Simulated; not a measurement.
Formation energies at 0 K from PBEsol (plane waves, PAW), against the elements in the same set-up, with no fitted corrections:

```json
[
 {"phase": "AgPt, R-3m (Ag on 3a, Pt on 3b)", "ΔH_f (eV/atom)": "-0.055"},
 {"phase": "Ag3Pt, Cu3Au type", "ΔH_f (eV/atom)": "0.010"},
 {"phase": "AgPt3, Cu3Au type", "ΔH_f (eV/atom)": "0.029"}
]
```

Q: Is AgPt3, Cu3Au type stable against these phases and the elements?

A: The lowest competing mixture is 0.50 AgPt + 0.50 Pt (fractions of atoms) at -0.028 eV/atom, so it lies 56 meV/atom above it and would decompose. The full set behind this holds at least three quarters of the ordered compounds of these elements in the selection from the Crystallography Open Database that was checked; others could change the result.

Standing as an ambient phase not checked: AgPt3, Cu3Au type; AgPt, R-3m (Ag on 3a, Pt on 3b); Ag3Pt, Cu3Au type. Perhaps ordered models of mixed-site phases: AgPt, R-3m (Ag on 3a, Pt on 3b). All cells were relaxed under the symmetry of their starts (and spin orders); stability against distortions was not tested throughout. Rows with no word on spin ran without spin polarisation. Spin–orbit coupling is left out wherever it is not named.

Potentials: the later of the program's two PAW sets.

Formation energies count from the lowest solids of the elements computed at the same level, not from gases.
